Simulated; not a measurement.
Here is the system:

GeBCN:
```cif
data_C3B3Ge3N3
_chemical_formula_sum 'B3 N3 Ge3 C3'
_space_group_name_H-M_alt 'R3m :H'
_space_group_IT_number 160
_space_group_name_Hall 'R 3 -2"'
_cell_length_a 2.94242
_cell_length_b 2.94242
_cell_length_c 14.46364
_cell_angle_alpha 90.000
_cell_angle_beta 90.000
_cell_angle_gamma 120.000
loop_
_atom_site_label
_atom_site_type_symbol
_atom_site_symmetry_multiplicity
_atom_site_Wyckoff_symbol
_atom_site_fract_x
_atom_site_fract_y
_atom_site_fract_z
_atom_site_occupancy
B1 B 3 a 0.00000 0.00000 0.99745 1
N1 N 3 a 0.00000 0.00000 0.11167 1
Ge1 Ge 3 a 0.00000 0.00000 0.50453 1
C1 C 3 a 0.00000 0.00000 0.63639 1
```
(The calculation used a cell of 4 atoms; values per cell refer to that cell.)

This is the PBE-relaxed structure.

Q: All from the unnamed program at the PBE level (PAW), unless another level is named. Give the electron effective mass.

A: 0.26, 0.34, 0.47 mₑ (principal values).

Q: Next, the hole effective mass with spin–orbit coupling?

A: 0.36, 0.36, 2.0 mₑ (principal values).

Q: Next, the smallest direct gap on the standard path?

A: 1.17 eV.

Q: Next, the conduction-band minimum?

A: at F (3 equivalent valleys).

The start of the workflow was typed in or built on a structure type; neither database checked (COD, Materials Project) lists it. Its standing as an ambient phase is unchecked. The cell was relaxed with PBE under the symmetry of its start; whether a distortion lowers the energy is not shown. Its formation energy is positive at this level, so the cell may be metastable or incomplete. Scalar-relativistic: spin–orbit coupling is off unless named, which matters more the heavier the elements.

Potentials: the earlier of the program's two PAW sets.
